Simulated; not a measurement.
## MgB2 in I4/mmm

Space group I4/mmm (No. 139); a = b = 2.671 Å, c = 8.361 Å, α = β = γ = 90.00°

```tsv
atom	site	symmetry	x	y	z
Mg	2a	4/mmm	0.0000	0.0000	0.0000
B	4e	4mm	0.0000	0.0000	0.2847
```

**Question.** Describe the stacking of atomic layers parallel to (110) and the surface mesh of an ideal cut.

**Answer.** Surface mesh 3.777 Å × 4.587 Å, angle 114.3°, area 15.79 Å². The stacking repeats (up to a lateral shift) every 1.889 Å. Layers (atoms within 0.1 Å grouped), per mesh:

| layer | height (Å) | atoms | gap to next (Å) |
|---|---|---|---|
| 1 | 0.00 | B2 Mg | 1.89 |

Relaxed structure: r2SCAN, not spin-polarised, no dispersion term. The cell is a decorated prototype, which may or may not be a known phase. Worked out with spglib and pymatgen to 0.01 Å.
